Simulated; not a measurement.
A run. Input:

Input:
```yaml
crystal:
  lattice:
    - [9.8889422599, 0.0, 0.0]
    - [-4.94447113, 8.5640752137, 0.0]
    - [0.0, 0.0, 3.583086084]
  atoms:
    - { symbol: Ti, position: [0.5106998715, 0.6426366821, 0.75] }
    - { symbol: Ti, position: [0.4893001285, 0.3573633179, 0.25] }
    - { symbol: Ti, position: [0.8680631894, 0.5106998715, 0.25] }
    - { symbol: Ti, position: [0.1319368106, 0.4893001285, 0.75] }
    - { symbol: Ti, position: [0.3573633179, 0.8680631894, 0.75] }
    - { symbol: Ti, position: [0.6426366821, 0.1319368106, 0.25] }
    - { symbol: Se, position: [0.6477099164, 0.9514081513, 0.75] }
    - { symbol: Se, position: [0.3522900836, 0.0485918487, 0.25] }
    - { symbol: Se, position: [0.6963017651, 0.6477099164, 0.25] }
    - { symbol: Se, position: [0.3036982349, 0.3522900836, 0.75] }
    - { symbol: Se, position: [0.0485918487, 0.6963017651, 0.75] }
    - { symbol: Se, position: [0.9514081513, 0.3036982349, 0.25] }
    - { symbol: Se, position: [0.3333333333, 0.6666666667, 0.25] }
    - { symbol: Se, position: [0.6666666667, 0.3333333333, 0.75] }
kpoints:
  mp_grid: { grid: [5, 5, 11] }
  band_path:
    path:
      - [[0.0, 0.0, 0.0], [0.5, 0.0, 0.0], [0.3333333333, 0.3333333333, 0.0], [0.0, 0.0, 0.0], [0.0, 0.0, 0.5], [0.5, 0.0, 0.5], [0.3333333333, 0.3333333333, 0.5], [0.0, 0.0, 0.5]]  # Γ-M-K-Γ-A-L-H-A
      - [[0.5, 0.0, 0.5], [0.5, 0.0, 0.0]]  # L-M
      - [[0.3333333333, 0.3333333333, 0.5], [0.3333333333, 0.3333333333, 0.0]]  # H-K
    npoints: 7
hamiltonian:
  xc: r2scan
  pseudopotentials: { paw: { folder: ./paw }, kind: paw }
scf:
  n_extra_bands: 28
  convergence: { dr2_threshold: 0.0000000001 }
  occupations: { method: gaussian, width: 0.05 }
checkpoint: { write: metal.run }
output:
  forces: true
  stress: true
  eigenvalues: true
  cutoff_correction: 700 eV
  dos:
    e_range: [-15.0, 12.0]
    de: 0.05
    nscf_kmesh: { grid: [8, 8, 17] }
    projected: { site_lists: { cell: [Se, Ti] } }
```

Output (shortened):

```
Pseudopotential: Ti, paw, valence charge 12
Pseudopotential: Se, paw, valence charge 16
Functional definition: r2SCAN
Crystal: 14 atoms, lattice volume = 303.450 Å³
Basis set: ecut = 500 eV, 7717 PW (Γ), exchange–correlation on 300×300×108 points (64 copies of the dense FFT grid, shifted against one another)
Bands: 128, of which v1, the nominal top of the filled ones, is band 100 counted from 1 (99 counted from 0)
Symmetry: 12 space group operations
Space group: P63/m (ITA 176), of the structure as read, at distance tolerance 6.7e-5 Å
k-points: 30 of 275
SCF iter   1: F=—  HF=-58881.718606 eV  |F-HF|=—  |Δ(HF+E_count)|=         —  Δρ=1.02e-1  dr2=8.72e1  dr2_τ=9.37e-1  ethr=3.10e-3  ⟨swp⟩=6.0  Hψ=13533  notcnv=0  defer=68
preconditioner: auto → LDOS
SCF iter   2: F=—  HF=-58893.520091 eV  |F-HF|=—  |Δ(HF+E_count)|=    1.18e1  Δρ=1.11e-1  dr2=1.23e2  dr2_τ=3.59e0  ethr=3.10e-3  ⟨swp⟩=5.8  Hψ=9315  notcnv=0  defer=612
SCF iter   3: F=—  HF=-58873.132408 eV  |F-HF|=—  |Δ(HF+E_count)|=    2.04e1  Δρ=4.75e-2  dr2=1.42e1  dr2_τ=2.25e-1  ethr=3.10e-3  ⟨swp⟩=4.1  Hψ=8469  notcnv=0  defer=627
SCF iter   4: F=—  HF=-58870.680878 eV  |F-HF|=—  |Δ(HF+E_count)|=    2.45e0  Δρ=1.50e-2  dr2=9.63e-1  dr2_τ=2.11e-2  ethr=3.10e-3  ⟨swp⟩=2.9  Hψ=5340  notcnv=0  defer=617
SCF iter   5: F=—  HF=-58870.624403 eV  |F-HF|=—  |Δ(HF+E_count)|=   5.65e-2  Δρ=7.41e-3  dr2=3.13e-1  dr2_τ=1.04e-2  ethr=4.81e-4  ⟨swp⟩=3.4  Hψ=6177  notcnv=0  defer=624
SCF iter   6: F=—  HF=-58870.583728 eV  |F-HF|=—  |Δ(HF+E_count)|=   4.07e-2  Δρ=3.82e-3  dr2=8.84e-2  dr2_τ=1.28e-3  ethr=1.56e-4  ⟨swp⟩=2.1  Hψ=4028  notcnv=0  defer=623
SCF iter   7: F=—  HF=-58870.569143 eV  |F-HF|=—  |Δ(HF+E_count)|=   1.46e-2  Δρ=7.96e-4  dr2=3.23e-3  dr2_τ=3.45e-5  ethr=4.42e-5  ⟨swp⟩=2.0  Hψ=4194  notcnv=0  defer=623
SCF iter   8: F=—  HF=-58870.568655 eV  |F-HF|=—  |Δ(HF+E_count)|=   4.88e-4  Δρ=3.62e-4  dr2=6.84e-4  dr2_τ=1.45e-5  ethr=1.61e-6  ⟨swp⟩=2.3  Hψ=4610  notcnv=0  defer=623
SCF iter  14: F=-58870.568833 eV  HF=-58870.568833 eV  |F-HF|=1.46e-11  |Δ(HF+E_count)|=  3.35e-10  Δρ=7.86e-8  dr2=2.23e-11  dr2_τ=5.66e-13  ethr=1.00e-12  ⟨swp⟩=13.7  Hψ=18862  notcnv=0
SCF 1 converged in 14 iterations: F = -58870.568833 eV  dr2 = 2.23e-11
NSCF: frozen V_eff on 66 k-points
NSCF: frozen V_eff on 108 k-points
SCF converged after 14 iterations
Free energy (F): -58870.568833 eV
Harris-Foulkes:  -58870.568833 eV  (|F-HF|=1.46e-11)
Internal energy: -58870.561384 eV  (E = F + TS)
E sigma→0 (E₀):  -58870.565108 eV
Entropy (-TS):   -0.007450 eV (-0.532 meV/atom)
Estimated correction to a cutoff of 700 eV: -0.025544 eV
Fermi energy:    9.944684 eV
--- Per-component energies (eV) ---
  E_band       = -4350.928583
  E_kinetic    = 2583.525711
  E_local      = -33247.533439  (includes V_loc(G=0)·N_el)
  E_nonlocal   = -2474.194428
  E_hartree    = 16555.744551
  E_xc         = -1329.094252
  E_vxc        = -1754.363486  (∫ρ·V_xc dr)
  E_paw        = -23435.845847  (= ΣΔE_a)
  E_vpaw       = -2670.601982  (= ΣTr[D̂ρ^β])
  E_aug_tail   = -0.000187  (compensation charges beyond the density's cutoff)
  E_vtau       = 100.750004  (kinetic-family band-sum trace: ∫τ·v_τ [+ j·A + Jᵃ·Aᵃ] dr)
  E_ewald      = -17507.524674
  E_core_change = -15.638818  (= ΣΔE_core)
  E_smearing   = -0.007450  (= −TS)
  E_closure    = 0.000000  (closes the sum)
  Σ components = -58870.568833   (vs F -58870.568833, Δ=0.00e0)
  [band-id]    e_kinetic+e_local+e_nonlocal+2·e_hartree+e_vxc+e_vpaw+e_augmentation_tail+e_vtau = -4350.928706   (vs E_band -4350.928583, Δ=-1.24e-4)
--- Forces (eV/Å), atoms counted from 1 ---
  atom   1  Ti    -0.00011607    -0.00021761     0.00000000
  atom   2  Ti     0.00011607     0.00021761     0.00000000
  atom   3  Ti     0.00013042    -0.00020933     0.00000000
  atom   4  Ti    -0.00013042     0.00020933     0.00000000
  atom   5  Ti     0.00024649     0.00000828     0.00000000
  atom   6  Ti    -0.00024649    -0.00000828     0.00000000
  atom   7  Se    -0.00017939     0.00006594     0.00000000
  atom   8  Se     0.00017939    -0.00006594     0.00000000
  atom   9  Se    -0.00014680    -0.00012238     0.00000000
  atom  10  Se     0.00014680     0.00012238     0.00000000
  atom  11  Se     0.00003258    -0.00018833     0.00000000
  atom  12  Se    -0.00003258     0.00018833     0.00000000
  atom  13  Se     0.00000000     0.00000000     0.00000000
  atom  14  Se     0.00000000     0.00000000     0.00000000
  max |Σ_I F_I| component: 1.24e-18 eV/Å
--- Stress (GPa, compression-positive) ---
       -0.002430       0.000000       0.000000
        0.000000      -0.002430       0.000000
        0.000000       0.000000      -0.000029
  P = ⅓ Tr σ = -0.0016 GPa (-0.016 kbar)
--- Band table (eV; the first three rows and the last of 30) ---
  k-point 0: bands = ["-50.0222", "-50.0137", "-50.0137", "-50.0113", "-50.0031", "-50.0031", "-39.6456", "-39.6456", "-39.6456", "-39.6456", "-39.6455", "-39.6455", "-39.6113", "-39.6113", "-39.6113", "-39.6113", "-38.9280", "-38.9276", "-38.9276", …
  k-point 1: bands = ["-50.0217", "-50.0132", "-50.0132", "-50.0113", "-50.0031", "-50.0031", "-39.6456", "-39.6456", "-39.6456", "-39.6456", "-39.6453", "-39.6453", "-39.6113", "-39.6113", "-39.6113", "-39.6113", "-38.9280", "-38.9276", "-38.9276", …
  k-point 2: bands = ["-50.0204", "-50.0120", "-50.0120", "-50.0112", "-50.0030", "-50.0030", "-39.6456", "-39.6456", "-39.6456", "-39.6456", "-39.6449", "-39.6449", "-39.6113", "-39.6113", "-39.6113", "-39.6113", "-38.9280", "-38.9276", "-38.9276", …
  k-point 29: bands = ["-50.0138", "-50.0134", "-50.0062", "-50.0055", "-50.0052", "-50.0047", "-39.6457", "-39.6457", "-39.6457", "-39.6457", "-39.6435", "-39.6435", "-39.6114", "-39.6114", "-39.6114", "-39.6114", "-38.9277", "-38.9277", "-38.9274", …
```

Cost: around 13 core-minutes (rough) on shared cores.

Space group P6_3/m. The first step of the workflow began from a Materials Project structure, measured or hypothetical; the Crystallography Open Database copy checked does not list it. Whether it is the stable phase at ambient conditions was not checked. The r²SCAN relaxation kept the symmetry of its start; its stability against distortions is not shown here. No spin polarisation was allowed. Spin–orbit coupling is left out wherever it is not named.

Potentials: the earlier of the program's two PAW sets. The files were generated under PBE; for other functionals the program regenerates the frozen cores, and for LDA and PBEsol the local potential too.

The program is a plane-wave DFT code.
